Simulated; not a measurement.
In PBE+D3(BJ) (plane waves, PAW), TaS$_{2}$ in the CdI2 type structure (P-3m1) relaxes to a = 3.327 Å, c = 5.783 Å. Ta has 6 nearest neighbours from 2.47 Å (octahedral); S has 3 nearest neighbours from 2.47 Å (trigonal pyramidal). Against the elements it lies at -1.09 eV/atom, with no fitted shifts.

Electronic character: metallic (no gap). Gap from PBE+D3(BJ) with spin–orbit coupling: none (metallic).

The bulk modulus is 44.1 GPa. The relaxed-ion elastic constants in GPa are C11 = 182, C12 = 31.9, C13 = 12.7, C14 = -8.4, C33 = 61.3, C44 = 21.7. The elastic constants imply a Debye temperature near 292 K. The highest mode at Γ lies at 46.6 meV. Bader charges are Ta +1.82, S -0.91 e.

This is a known high-temperature phase of the composition, computed here at zero pressure and temperature. The PBE+D3(BJ) relaxation kept the symmetry of its start; its stability against distortions is not shown here. No spin polarisation was allowed. With an odd number of electrons in the cell and no spin polarisation, the count alone makes it a metal. As this level gives no gap, shear constants depend on the k-mesh and smearing (Fermi–Dirac, 0.1 eV here). The references are the lowest solids computed at this level, not always the standard phases. Scalar-relativistic: spin–orbit coupling is off unless named, which matters more the heavier the elements.

Potentials: the later of the program's two PAW sets.
